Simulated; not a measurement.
Polymorphs of TiPbO3, each relaxed with PBE (plane waves, PAW):

A: cubic perovskite (Pm-3m)
a = b = c = 3.9665 Å, α = β = γ = 90.00°

```json
[
 {"atom": "Pb", "site": "1a", "symmetry": "m-3m", "x": "0.0000", "y": "0.0000", "z": "0.0000"},
 {"atom": "Ti", "site": "1b", "symmetry": "m-3m", "x": "0.5000", "y": "0.5000", "z": "0.5000"},
 {"atom": "O", "site": "3c", "symmetry": "4/mm.m", "x": "0.0000", "y": "0.5000", "z": "0.5000"}
]
```

B: P4mm
a = b = 3.8388 Å, c = 4.7817 Å, α = β = γ = 90.00°

| atom | site | symmetry | x | y | z |
|---|---|---|---|---|---|
| Pb | 1a | 4mm | 0.0000 | 0.0000 | 0.9574 |
| Ti | 1b | 4mm | 0.5000 | 0.5000 | 0.5163 |
| O | 1b | 4mm | 0.5000 | 0.5000 | 0.1524 |
| O | 2c | 2mm. | 0.0000 | 0.5000 | 0.6275 |

Order them by energy per atom at 0 K (lowest first) at the level PBE.

B (+0 meV/atom), A (+44 meV/atom)

Give each one's gap.

A 1.66 eV; B 1.97 eV.

Not the usual ambient phase: A. Relaxed far from the usual cell of the phase: B. Unstable at this level: A. All cells were relaxed under the symmetry of their starts (and spin orders); stability against distortions was not tested throughout. Rows with no word on spin ran without spin polarisation. Scalar-relativistic: spin–orbit coupling is off unless named, which matters more the heavier the elements.

Energies hold the estimated change up to a 700 eV cutoff; steps of a few meV lie near the error of the meshes.

Potentials: the later of the program's two PAW sets.
